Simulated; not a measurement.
Cs (bcc (W type)), relaxed and computed with several functionals (plane waves, PAW).

```csv
functional,a (Å)
PBE,6.163
PBE+D3(BJ),6.040
LDA,5.759
PBEsol,6.011
r²SCAN,6.268
r²SCAN+D4,6.244
```

Relaxed far from the usual cell of the phase: Cs, bcc (W type) with LDA. All cells were relaxed under the symmetry of their starts (and spin orders); stability against distortions was not tested throughout. Scalar-relativistic: spin–orbit coupling is off unless named, which matters more the heavier the elements.

Potentials: the later of the program's two PAW sets.

The program is a plane-wave DFT code.
